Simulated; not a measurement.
An input:

Input:
```yaml
crystal:
  lattice:
    - [3.5685745048, 0.0, 0.0]
    - [0.0, 4.1097772481, 0.0]
    - [0.0, 0.0, 8.9838904912]
  atoms:
    - { symbol: Hf, position: [0.5, 0.0, 0.0959363443] }
    - { symbol: Hf, position: [0.0, 0.5, 0.9040636557] }
    - { symbol: Br, position: [0.5, 0.5, 0.6728171974] }
    - { symbol: Br, position: [0.0, 0.0, 0.3271828026] }
    - { symbol: N, position: [0.5, 0.5, 0.0336241277] }
    - { symbol: N, position: [0.0, 0.0, 0.9663758723] }
kpoints:
  mp_grid: { grid: [8, 7, 3] }
  band_path:
    path:
      - [[0.0, 0.0, 0.0], [0.5, 0.0, 0.0], [0.5, 0.5, 0.0], [0.0, 0.5, 0.0], [0.0, 0.0, 0.0], [0.0, 0.0, 0.5], [0.5, 0.0, 0.5], [0.5, 0.5, 0.5], [0.0, 0.5, 0.5], [0.0, 0.0, 0.5]]  # Γ-X-S-Y-Γ-Z-U-R-T-Z
      - [[0.5, 0.0, 0.0], [0.5, 0.0, 0.5]]  # X-U
      - [[0.0, 0.5, 0.0], [0.0, 0.5, 0.5]]  # Y-T
      - [[0.5, 0.5, 0.0], [0.5, 0.5, 0.5]]  # S-R
      - [VBM, CBM]
    npoints: 9
hamiltonian:
  xc: r2scan
  pseudopotentials: { kind: paw }
scf:
  n_extra_bands: 12
  convergence: { dr2_threshold: 0.0000000001 }
  occupations: { method: fixed }
checkpoint: { write: static.run }
output:
  forces: true
  stress: true
  eigenvalues: true
  cutoff_correction: 700 eV
  dos:
    e_range: [-15.0, 12.0]
    de: 0.05
    nscf_kmesh: { grid: [12, 10, 5] }
    projected: { site_lists: { cell: [Br, Hf, N] } }
```

Question: How many symmetry operations and irreducible k-points will the run report?

Answer: 8 operations, 40 of 168 k-points.

Question: With a cutoff of 500 eV, how many plane waves at Γ?

Answer: 3335.

It took about 3 core-minutes (a rough figure) on shared server cores.

Space group Pmmn. The workflow started from a Materials Project entry (that database holds measured and hypothetical structures alike); the Crystallography Open Database files this formula in space group No. 59, but the cells were not matched. Its standing as an ambient phase is unchecked. The cell was relaxed with r²SCAN under the symmetry of its start; whether a distortion lowers the energy is not shown. The run is not spin-polarised. A crystal of weakly bound layers computed without a dispersion correction: the cell and the soft elastic constants depend strongly on that. Scalar-relativistic: spin–orbit coupling is off unless named, which matters more the heavier the elements.

Potentials: the later of the program's two PAW sets.

The program is a plane-wave DFT code.
